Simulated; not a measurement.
Geometry optimisation: input, command and trajectory.

```yaml
crystal:
  lattice:
    - [5.3147457301, 0.0, 0.0]
    - [-2.6573728651, 4.602704817, 0.0]
    - [0.0, 0.0, 4.2880334868]
  atoms:
    - { symbol: Cd, position: [0.5, 0.0, 0.0] }
    - { symbol: Cd, position: [0.5, 0.5, 0.0] }
    - { symbol: Cd, position: [0.0, 0.5, 0.0] }
    - { symbol: Cu, position: [0.0, 0.0, 0.0] }
    - { symbol: Cu, position: [0.3333333333, 0.6666666667, 0.5] }
    - { symbol: Cu, position: [0.6666666667, 0.3333333333, 0.5] }
basis:
  ecutwfc: 420
kpoints:
  mp_grid: { grid: [6, 6, 4] }
hamiltonian:
  xc: pbe
scf:
  occupations: { method: gaussian, width: 0.1 }
  lower_state_search: "off"
output:
  forces: true
  stress: true
  eigenvalues: true
relax:
  adjacent_minimum: "off"
  f_tol: 0.04
  max_steps: 70
  cell: { stress_tol: 0.4 }
```

```bash
dft run input.yaml --threads 1 --pin off --max-ram 2560MiB --backend cpu --events-out ev --progress --plain --runs-dir out
```

The calculation used an electronic-structure code, DFT PBE, scalar-relativistic, plane waves, PAW.

Of 6 frames 6 are shown, positions in Å and forces in eV/Å; the SCF threshold varies from step to step. The basis is chosen afresh for the last frame, the zero of the energies, and at times for earlier ones too; energy and pressure step there, also at an unchanged geometry.

```xyz
6
Lattice="5.3147 0.0000 0.0000 -2.6574 4.6027 0.0000 0.0000 0.0000 4.2880" Properties=species:S:1:pos:R:3:forces:R:3 pbc="T T T" step=1 free_energy_over_end_meV_per_atom=125.12 pressure_GPa=14.30
Cd    2.6574    0.0000    0.0000    0.0000    0.0000    0.0000
Cd    1.3287    2.3014    0.0000    0.0000    0.0000    0.0000
Cd   -1.3287    2.3014    0.0000    0.0000    0.0000    0.0000
Cu    0.0000    0.0000    0.0000    0.0000    0.0000    0.0000
Cu    0.0000    3.0685    2.1440    0.0000    0.0000    0.0000
Cu    2.6574    1.5342    2.1440    0.0000    0.0000    0.0000
6
Lattice="5.5746 0.0000 0.0000 -2.7873 4.8277 0.0000 0.0000 0.0000 4.3716" Properties=species:S:1:pos:R:3:forces:R:3 pbc="T T T" step=2 free_energy_over_end_meV_per_atom=12.45 pressure_GPa=2.90
Cd    2.7873    0.0000    0.0000    0.0000    0.0000    0.0000
Cd    1.3936    2.4139    0.0000    0.0000    0.0000    0.0000
Cd   -1.3936    2.4139    0.0000    0.0000    0.0000    0.0000
Cu    0.0000    0.0000    0.0000    0.0000    0.0000    0.0000
Cu    0.0000    3.2185    2.1858    0.0000    0.0000    0.0000
Cu    2.7873    1.6092    2.1858    0.0000    0.0000    0.0000
6
Lattice="5.6529 0.0000 0.0000 -2.8265 4.8956 0.0000 0.0000 0.0000 4.3855" Properties=species:S:1:pos:R:3:forces:R:3 pbc="T T T" step=3 free_energy_over_end_meV_per_atom=4.06 pressure_GPa=0.79
Cd    2.8265    0.0000    0.0000    0.0000    0.0000    0.0000
Cd    1.4132    2.4478    0.0000    0.0000    0.0000    0.0000
Cd   -1.4132    2.4478    0.0000    0.0000    0.0000    0.0000
Cu    0.0000    0.0000    0.0000    0.0000    0.0000    0.0000
Cu    0.0000    3.2637    2.1928    0.0000    0.0000    0.0000
Cu    2.8265    1.6319    2.1928    0.0000    0.0000    0.0000
6
Lattice="5.7191 0.0000 0.0000 -2.8595 4.9528 0.0000 0.0000 0.0000 4.3564" Properties=species:S:1:pos:R:3:forces:R:3 pbc="T T T" step=4 free_energy_over_end_meV_per_atom=1.87 pressure_GPa=-0.31
Cd    2.8595    0.0000    0.0000    0.0000    0.0000    0.0000
Cd    1.4298    2.4764    0.0000    0.0000    0.0000    0.0000
Cd   -1.4298    2.4764    0.0000    0.0000    0.0000    0.0000
Cu    0.0000    0.0000    0.0000    0.0000    0.0000    0.0000
Cu    0.0000    3.3019    2.1782    0.0000    0.0000    0.0000
Cu    2.8595    1.6509    2.1782    0.0000    0.0000    0.0000
6
Lattice="5.7233 0.0000 0.0000 -2.8617 4.9565 0.0000 0.0000 0.0000 4.3396" Properties=species:S:1:pos:R:3:forces:R:3 pbc="T T T" step=5 free_energy_over_end_meV_per_atom=1.64 pressure_GPa=-0.19
Cd    2.8617    0.0000    0.0000    0.0000    0.0000    0.0000
Cd    1.4308    2.4783    0.0000    0.0000    0.0000    0.0000
Cd   -1.4308    2.4783    0.0000    0.0000    0.0000    0.0000
Cu    0.0000    0.0000    0.0000    0.0000    0.0000    0.0000
Cu    0.0000    3.3044    2.1698    0.0000    0.0000    0.0000
Cu    2.8617    1.6522    2.1698    0.0000    0.0000    0.0000
6
Lattice="5.7233 0.0000 0.0000 -2.8617 4.9565 0.0000 0.0000 0.0000 4.3396" Properties=species:S:1:pos:R:3:forces:R:3 pbc="T T T" step=6 free_energy_over_end_meV_per_atom=0.00 pressure_GPa=-0.07
Cd    2.8617    0.0000    0.0000    0.0000    0.0000    0.0000
Cd    1.4308    2.4783    0.0000    0.0000    0.0000    0.0000
Cd   -1.4308    2.4783    0.0000    0.0000    0.0000    0.0000
Cu    0.0000    0.0000    0.0000    0.0000    0.0000    0.0000
Cu    0.0000    3.3044    2.1698    0.0000    0.0000    0.0000
Cu    2.8617    1.6522    2.1698    0.0000    0.0000    0.0000
```

The start puts this composition into another compound's structure type, which needn't suit it. At the end the space group is P6/mmm (tolerance 0.05 Å).

The run took 81 s on 1 thread of Arm Neoverse V1, with other jobs on the host, peak memory 0.46 GiB.

The k mesh is coarse.